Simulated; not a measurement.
Te$_{2}$Pt in space group P-3m1 (No. 164; Te on 2d, Pt on 1a) at seven volumes, plane-wave PAW LDA, shape and atoms relaxed at each. One row is withheld.

```json
[
 {"V (Å³/atom)": "21.610", "P (GPa)": "9.13"},
 {"V (Å³/atom)": "22.323", "P (GPa)": "5.34"},
 {"V (Å³/atom)": "23.035", "P (GPa)": "2.28"},
 {"V (Å³/atom)": "23.747", "P (GPa)": "0.00"},
 {"V (Å³/atom)": "24.460", "P (GPa)": "?"},
 {"V (Å³/atom)": "25.172", "P (GPa)": "-2.74"},
 {"V (Å³/atom)": "25.885", "P (GPa)": "-3.41"}
]
```

Question: Fit the shown pressures and predict the withheld one.

Answer: Third-order Birch–Murnaghan: P = (3/2)B₀(x^(7/2) − x^(5/2))[1 + (3/4)(B′ − 4)(x − 1)] with x = (V₀/V)^(2/3). Least squares on the six rows gives V₀ = 23.768 Å³/atom, B₀ = 62.54 GPa, B′ = 9.60. At V = 24.460, x = 0.9810 and P = -1.56 GPa. The run itself gave -1.63 GPa.

The cell was relaxed with LDA under the symmetry of its start. No spin polarisation was allowed. A crystal of weakly bound layers computed without a dispersion correction: the cell and the soft elastic constants depend strongly on that. Spin–orbit coupling is left out wherever it is not named.

Potentials: the earlier of the program's two PAW sets. The files were generated under PBE; for other functionals the program regenerates the frozen cores, and for LDA and PBEsol the local potential too.
